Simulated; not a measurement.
## TiAl$_{3}$: a jump of In

All numbers below come from an electronic-structure code, DFT PBE, scalar-relativistic, plane waves, PAW. (420 eV cutoff, 4×4×4 k-mesh, shifted by half a step, Gaussian smearing of 0.10 eV, no spin polarisation)

Host crystal, relaxed:

```cif
data_structure
_symmetry_space_group_name_H-M 'P 1'
_symmetry_Int_Tables_number 1
_cell_length_a 3.9797
_cell_length_b 3.9797
_cell_length_c 3.9797
_cell_angle_alpha 90.000
_cell_angle_beta 90.000
_cell_angle_gamma 90.000
_cell_volume 63.03
loop_
_atom_site_label
_atom_site_type_symbol
_atom_site_fract_x
_atom_site_fract_y
_atom_site_fract_z
_atom_site_occupancy
Ti1 Ti 0.00000 0.00000 0.00000 1
Al1 Al 0.50000 0.50000 0.00000 1
Al2 Al 0.50000 0.00000 0.50000 1
Al3 Al 0.00000 0.50000 0.50000 1
```

In a supercell of 16 host sites, In trades places with a neighbouring Al vacancy, moving 2.48 Å between the relaxed ends. Climbing-image nudged elastic band at fixed cell with images 0 (start) to 6 (end), the path measured over all atoms, converged to 0.05 eV/Å; the order of the saddle wasn't checked, and the small cell leaves errors of about a tenth of an eV.

Supercell rows in host cell vectors: -1 1 1; 1 -1 1; 1 1 -1. In was set at (0.500, 0.500, 0.000) of the host cell.

At the relaxed start In has 2 Al at 2.78 Å, 1 Al at 2.82 Å, 2 Ti at 2.83 Å, 1 Al at 2.88 Å, 2 Ti at 2.92 Å, 2 Al at 2.95 Å, 1 Al at 2.99 Å.

Task: What barrier does the band give, and what surrounds the atom at the top?

Result: 0.82 eV at image 3, where In has 2 Al at 2.64 Å, 2 Ti at 2.68 Å, 2 Al at 3.01 Å, 2 Al at 3.10 Å.

Time and hardware: a run of the PBE path search behind this (15 atoms in its input) needed 6 min on 4 threads of Arm Neoverse V2, with a peak memory of 2.5 GiB. Command: `dft run input.yaml --threads 4 --pin off --max-ram 8192MiB --backend cpu --events-out ev --progress --plain --runs-dir out`. The machine was shared, so the time is rough. The program was a development build.
